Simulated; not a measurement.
Given:

Sc₂C:
```cif
data_C2Sc4
_chemical_formula_sum 'Sc4 C2'
_space_group_name_H-M_alt 'P4/nmm :1'
_space_group_IT_number 129
_space_group_name_Hall 'P 4ab 2ab -1ab'
_cell_length_a 3.66074
_cell_length_b 3.66074
_cell_length_c 6.49844
_cell_angle_alpha 90.000
_cell_angle_beta 90.000
_cell_angle_gamma 90.000
loop_
_space_group_symop_operation_xyz
  'x, y, z'
  '-y+1/2, x+1/2, z'
  '-x, -y, z'
  'y+1/2, -x+1/2, z'
  'x+1/2, -y+1/2, -z'
  '-y, -x, -z'
  '-x+1/2, y+1/2, -z'
  'y, x, -z'
  '-x+1/2, -y+1/2, -z'
  'y, -x, -z'
  'x+1/2, y+1/2, -z'
  '-y, x, -z'
  '-x, y, z'
  'y+1/2, x+1/2, z'
  'x, -y, z'
  '-y+1/2, -x+1/2, z'
loop_
_atom_site_label
_atom_site_type_symbol
_atom_site_symmetry_multiplicity
_atom_site_Wyckoff_symbol
_atom_site_fract_x
_atom_site_fract_y
_atom_site_fract_z
_atom_site_occupancy
Sc1 Sc 2 a 0.00000 0.00000 0.00000 1
Sc2 Sc 2 c 0.50000 0.00000 0.37564 1
C1 C 2 c 0.00000 0.50000 0.27076 1
```

This is the r²SCAN+D4-relaxed structure.

Task: All from r²SCAN+D4 (plane waves, PAW), unless another level is named. Estimate the electronic character.

Result: metallic (no gap).

Task: Predict the formation energy from the elements (no fitted shifts).

Result: -0.12 eV/atom.

Task: Give the density of states at the Fermi level.

Result: 0.35 states/eV per atom (mean over ±0.08 eV).

The cell is a constructed one: a structure type filled with these elements; neither database checked (COD, Materials Project) lists it. Its standing as an ambient phase is unchecked. Symmetry was held in the r²SCAN+D4 relaxation; whether a distortion lowers the energy is not shown. No spin polarisation was allowed. The references are the lowest solids computed at this level, not always the standard phases.

Potentials: the earlier of the program's two PAW sets. The files were generated under PBE; for other functionals the program regenerates the frozen cores, and for LDA and PBEsol the local potential too.
